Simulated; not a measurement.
# Structure search for In2SiS

Method: DFT PBE, scalar-relativistic, plane waves, PAW. All cells share a 420 eV cutoff and Γ-centred k meshes spaced at most about 0.3 Å⁻¹ (about 0.25 or finer for metals, 2π included). No spin polarisation.

The zero of energy is the elements' standard structures at the same level; no fitted shifts are applied.

Temperature and zero-point effects are left out. Larger cells and other orderings weren't all tried, so the list isn't exhaustive. The k mesh leaves some 4 meV/atom of noise in the energy of each metallic cell. Kohn–Sham gaps at this level usually fall short of measured ones. The zero gap of P-4m2, P3m1, Pmm2, R-3m may come from the functional, which often closes small gaps. The reference form of S is held partly by dispersion forces, which this level lacks.

Invented guesses were relaxed alike, and ends that match in structure were merged. ΔE counts from the first row. Coordination counts S or Si atoms around In (for each partner element, those within 1.25 times its shortest distance or 1.15 times the sum of covalent radii, where it is the nearest in units of that sum or under 1.3; a plus sign parts groups by distance over the sum of covalent radii; the shortest distance is added where it exceeds 1.18 times the sum of covalent radii; a slash parts the counts of unlike sites). The ends were matched against large subsets of the Crystallography Open Database and the Materials Project, so a missing match doesn't prove that a structure is unreported.

| # | reached from | type and space group | atoms | Å³/atom | coordination | ΔE (meV/atom) | gap on mesh (eV) | in databases |
| --- | --- | --- | --- | --- | --- | --- | --- | --- |
| 1 | a cell proposed by chemical analogy | I-42d (No. 122) | 8 | 28.0 | In 4 | 0 | 0.39 | no match |
| 2 | a cell proposed by chemical analogy | Pna2_1 (No. 33) | 16 | 28.0 | In 4 | 6 | 0.47 | no match |
| 3 | a cell proposed by chemical analogy | Pmc2_1 (No. 26) | 8 | 28.0 | In 4 | 11 | 0.27 | no match |
| 4 | a cell proposed by chemical analogy | P-4m2 (No. 115) | 4 | 28.1 | In 4 | 18 | 0.00 | no match |
| 5 | MnCdSe2 type (P3m1) | P3m1 (No. 156) | 4 | 28.4 | In 4 | 67 | 0.00 | no match |
| 6 | random cell | Pmm2 (No. 25) | 4 | 25.1 | In 2 | 81 | 0.00 | no match |
| 7 | a relaxed cell, shaken at random and relaxed again | P4/mmm (No. 123) | 4 | 22.4 | In 6 | 116 | 0.00 | no match |
| 8 | random cell | P-6m2 (No. 187) | 4 | 22.7 | In 6 | 247 | 0.00 | no match |
| 9 | CaCuO2 type (P4/mmm) | P4/mmm (No. 123) | 4 | 22.9 | In 2+4 | 312 | 0.00 | no match |
| 10 | CrCoPt2 type (P4/mmm) | P4/mmm (No. 123) | 4 | 21.3 | In 8 from 3.0 Å | 350 | 0.00 | no match |
| 11 | CdCN2 type (R-3m) | R-3m (No. 166) | 4 | 28.8 | In 1+3 | 375 | 0.00 | no match |
| 12 | random cell | P6/mmm (No. 191) | 4 | 27.8 | In 3 from 3.0 Å | 404 | 0.00 | no match |
| 13 | random cell | P-6m2 (No. 187) | 4 | 27.2 | In 2/6 from 3.9 Å | 604 | 0.00 | no match |

The lowest: Space group I-42d (No. 122), tetragonal, a = 6.030 Å, c = 12.338 Å. Around In lie 2 Si at 2.59 Å and 2 S at 2.68 Å; Si is surrounded by 4 In at 2.59 Å; S is surrounded by 4 In at 2.68 Å. Its energy over the elements is −0.158 eV/atom. A negative formation energy is needed for stability but isn't enough: competing phases decide. An observed structure of this formula, if there is one, may be missing.

```
In Si S
1.0
    -3.01516    3.01516    6.16896
     3.01516   -3.01516    6.16896
     3.01516    3.01516   -6.16896
In Si S
4 2 2
Direct
  0.63807 0.62500 0.51307
  0.11193 0.12500 0.48693
  0.37500 0.88807 0.01307
  0.87500 0.36193 0.98693
  0.00000 0.00000 0.00000
  0.75000 0.25000 0.50000
  0.50000 0.50000 0.00000
  0.25000 0.75000 0.50000
```

The second: Space group Pna2_1 (No. 33), orthorhombic, a = 7.489 Å, b = 8.513 Å, c = 7.038 Å. Around In on its first site lie 2 Si at 2.58–2.59 Å and 2 S at 2.66–2.68 Å; In on its second site is surrounded by 2 Si at 2.60 Å and 2 S at 2.67–2.69 Å; around Si lie 4 In at 2.58–2.60 Å; S has 4 In at 2.66–2.69 Å. Counting S or Si atoms around In, the first and the second both have In 4. Shaken at random and relaxed again, row 9 falls into row 7, 196 meV/atom lower, so it is a saddle point or a shallow minimum. Cells without such a test can be saddle points.

```
CELL_PARAMETERS angstrom
7.48917 0.00000 0.00000
0.00000 8.51304 0.00000
0.00000 0.00000 7.03769
ATOMIC_POSITIONS crystal
In 0.91867 0.86595 0.88285
In 0.91694 0.38342 0.87086
In 0.41867 0.63405 0.88285
In 0.41694 0.11658 0.87086
In 0.58133 0.36595 0.38285
In 0.58306 0.88342 0.37086
In 0.08133 0.13405 0.38285
In 0.08306 0.61658 0.37086
Si 0.90653 0.37735 0.50194
Si 0.09347 0.62265 0.00194
Si 0.40653 0.12265 0.50194
Si 0.59347 0.87735 0.00194
S 0.08006 0.12629 0.00235
S 0.58006 0.37371 0.00235
S 0.41994 0.62630 0.50235
S 0.91994 0.87370 0.50235
```

Some candidate types were left out of the draw beforehand, so a known form may be missing.
